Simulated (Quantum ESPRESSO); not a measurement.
How field gradients follow strain in GaN (F-43m)

```
GaN
1.0
    0.00000     2.25350     2.25350
    2.25350     0.00000     2.25350
    2.25350     2.25350     0.00000
Ga N
1 1
Cartesian
  0.00000   0.00000   0.00000
  3.38025   3.38025   3.38025
```
The cell was made here from a computed Materials Project entry: atoms relaxed in the unchanged cell (PBE without dispersion, pw.x of a modified build of Quantum ESPRESSO, symmetry kept). The parent is GaN in F-43m. Stability against distortions was not tested.

The last row's change in full: strained by +2 % along the cube axis and by -1 % across it, atoms relaxed (PBE, pw.x of Quantum ESPRESSO); the other rows go along the same path.

Method: field gradients by PBE PAW (JTH datasets; density from pw.x of Quantum ESPRESSO, gradients reconstructed from it by a script), 25 Ha, k-mesh 9×9×9 through Γ. Values are those of the named site's first atom. Cores are frozen. Against all-electron runs on small test molecules, this scheme's |Vzz| missed by −8 % on Ga, under 1 % on N.

Unchanged cell: Vzz Ga (a.u.) = 0.000, Vzz N (a.u.) = 0.000.

Question: How do these values move along the path (axial strain (%): -2, +2)?

Answer: 
```csv
axial strain (%),Vzz Ga (a.u.),Vzz N (a.u.)
-2,0.087,-0.036
0,0.000,0.000
+2,-0.085,0.040
```

As single numbers, gradients under 0.02 a.u. lie near what cutoff and mesh leave (some 0.003 a.u. in our sweeps); these rows share cutoff and mesh counts, so their differences are steadier.
